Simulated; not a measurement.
Given:

TePd:
```yaml
crystal:
  lattice:
    - [3.44941, 0.00000, 0.00000]
    - [0.00000, 3.44941, 0.00000]
    - [0.00000, 0.00000, 3.44941]
  atoms:
    - { symbol: Pd, position: [0.00000, 0.00000, 0.00000] }
    - { symbol: Te, position: [0.50000, 0.50000, 0.50000] }
```

This is the PBE-relaxed structure.

Q: All from PBE in a plane-wave PAW code, unless another level is named. Estimate the electronic character.

A: metallic (no gap).

Q: And the density of states at the Fermi level?

A: 0.38 states/eV per atom (mean over ±0.08 eV).

Q: Predict the formation energy from the elements (no fitted shifts).

A: -0.11 eV/atom.

Q: Give the gap with spin–orbit coupling.

A: none (metallic).

Space group Pm-3m (CsCl type). The cell is a constructed one: a structure type filled with these elements; neither database checked (COD, Materials Project) lists it. COD files the formula under space group No. 194, so this cell is another polymorph or a model. Its standing as an ambient phase is unchecked. The cell was relaxed with PBE under the symmetry of its start; its stability against distortions is not shown here. No spin polarisation was allowed. The references are the lowest solids computed at this level, not always the standard phases. Scalar-relativistic: spin–orbit coupling is off unless named, which matters more the heavier the elements.

Potentials: the earlier of the program's two PAW sets.
